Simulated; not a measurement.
**CmSb, relaxed from a wurtzite start to space group P6_3/mmc (read at 0.02 Å)**

The computed numbers are results of PBE+U (U_eff = 4 eV on Cm 5f), scalar-relativistic (collinear spin) in a plane-wave PAW code at 420 eV, Γ-centred 8×8×6 mesh, 0.05 eV Gaussian smearing; PAW files: the program's generated set soft_2.

```cif
data_structure
_symmetry_space_group_name_H-M 'P 1'
_symmetry_Int_Tables_number 1
_cell_length_a 5.4047
_cell_length_b 5.4047
_cell_length_c 6.2882
_cell_angle_alpha 90.000
_cell_angle_beta 90.000
_cell_angle_gamma 120.000
_cell_volume 159.07
loop_
_atom_site_label
_atom_site_type_symbol
_atom_site_fract_x
_atom_site_fract_y
_atom_site_fract_z
_atom_site_occupancy
Cm1 Cm 0.66667 0.33333 0.06260 1
Cm2 Cm 0.33333 0.66667 0.56260 1
Sb1 Sb 0.66667 0.33333 0.56260 1
Sb2 Sb 0.33333 0.66667 0.06260 1
```

This is a trial structure: such lanthanide and actinide compounds mostly take the rock-salt structure.

The geometry is fixed. Moments are started on Cm in several ways. Signs follow the order of those atoms. q is the propagation vector of an order in a doubled cell, in units of this cell's reciprocal vectors; doubled cells take an equivalent mesh or are counted from a ferromagnetic run in the same cell, unless said otherwise. Energies count from the first row, the state in which the cell was relaxed.

The starts:
- ferromagnetic
- no spin polarisation
- antiferromagnetic in the cell, signs +-
- antiparallel, q = (0, 0, 1/2), signs ++--
- antiparallel, q = (0, 1/2, 0), signs ++--

Question: Which start ends lowest?

Answer: Lowest: antiparallel, q = (0, 1/2, 0), signs ++--.

```tsv
start	largest typed moment (μB)	ΔE (meV/atom)	gap on the mesh (eV)	P (GPa)	final spin moments (μB)
ferromagnetic	7.61*	0.0	metal	-0.1	Cm 6.92; Sb -0.11
no spin polarisation	0.00	4043.5	metal	-0.6	none
antiferromagnetic in the cell, signs +-	7.00*	3.0	metal	0.0	Cm 6.93, -6.93
antiparallel, q = (0, 0, 1/2), signs ++--	7.00*	1.2	metal	0.0	Cm 6.94, -6.94; Sb -0.05, 0.05
antiparallel, q = (0, 1/2, 0), signs ++--	7.00*	-1.8	metal	0.0	Cm 6.95, -6.95; Sb -0.05, 0.05
```

A star marks runs that didn't start from the typed moments alone: they went on from the state of an earlier run.

The next distinct energy lies only 1.8 meV/atom above the lowest at one geometry; relaxing each state, or a finer mesh, could change the order.

The program warned that a state may lie lower still than the lowest row, perhaps of another order.

The program noted a lower state or an instability beside: antiferromagnetic in the cell, signs +-; antiparallel, q = (0, 0, 1/2), signs ++--. The lower rows of the table may be what it saw.

The row without spin polarisation prices the pairing of the open shell's electrons, in one of several fillings that the shell can take under U, not a magnetic ordering energy.

Only orders that fit these small cells were tried, so the real crystal's order may be another.

Hund's first rule gives Cm³⁺ with 7 f electrons 7 unpaired spins, a spin moment of 7 μB; the run has 6.95 μB on Cm (atomic spheres) and 7.06 f electrons on orthogonalised orbitals. The moment is close to the ion's, so in this run the shell is localised and nearly fully polarised.

These numbers lack spin–orbit coupling. Site moments are of spin, integrated over atomic spheres.

The open shells may stand above their lowest state.

Time and hardware: 7 of the runs behind this (inputs of 4 to 8 atoms) took 18 s to 1.7 min of wall time each (median 41 s), on 2 threads (processor not recorded). For example: PBE+U single point (5 runs, 4 to 8 atoms), 18 s to 1.7 min each; PBE+U fixed-volume relaxation (4 atoms), 60 s. This isn't a like-for-like benchmark. The program was a development build.
